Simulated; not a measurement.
Sc₂CTe₂:
```
CELL_PARAMETERS angstrom
      3.42042     0.00000     0.00000
     -1.71021     2.96217     0.00000
      0.00000     0.00000    40.00000
ATOMIC_POSITIONS crystal
  Te 0.33333 0.66667 0.41170
  Sc 0.66667 0.33333 0.46970
  C  0.00000 0.00000 0.50000
  Sc 0.33333 0.66667 0.53030
  Te 0.66667 0.33333 0.58830
```
Free-standing layer in the xy plane with vacuum along z and no interaction between images.

In-plane strain on the PBE-relaxed layer, atoms relaxed; DFT-PBE with PAW potentials. Strained cells keep their symmetry and size, so buckling under compression is not allowed; words on stability below refer to the unstrained layer.

| strain x / y (%) | ΔE (meV/atom) | tension xx (N/m) | tension yy (N/m) | thickness (Å) | work function (eV) |
|---|---|---|---|---|---|
| -4 / -4 | 44.0 | -9.62 | -9.62 | 7.22 | 4.33 |
| -2 / -2 | [?] | [?] | [?] | [?] | [?] |
| -1 / 0 | 0.7 | -1.06 | -0.91 | 7.08 | 4.67 |
| 0 / 0 | 0.0 | 0.00 | 0.00 | 7.06 | 4.72 |
| 1 / 0 | 0.6 | 0.97 | 0.92 | 7.05 | 4.77 |
| 2 / 2 | [?] | [?] | [?] | [?] | [?] |
| 4 / 4 | 37.0 | 6.75 | 6.75 | 6.93 | 5.10 |

### Question
Fill in the missing entries.

### Answer

- 2 / 2, ΔE (meV/atom): 9.6
- 2 / 2, tension xx (N/m): 3.67
- 2 / 2, tension yy (N/m): 3.67
- 2 / 2, thickness (Å): 6.99
- 2 / 2, work function (eV): 4.91
- -2 / -2, ΔE (meV/atom): 10.3
- -2 / -2, tension xx (N/m): -4.28
- -2 / -2, tension yy (N/m): -4.28
- -2 / -2, thickness (Å): 7.14
- -2 / -2, work function (eV): 4.53

Space group P-3m1 (M2XT2 MXene (fcc sites)-type). The layer was typed in or built on a layer type; whether it exists free-standing was not checked. The cell was relaxed with PBE under the symmetry of its start; its stability against distortions is not shown here. No spin polarisation was allowed. Spin–orbit coupling is left out wherever it is not named.

Potentials: the later of the program's two PAW sets.
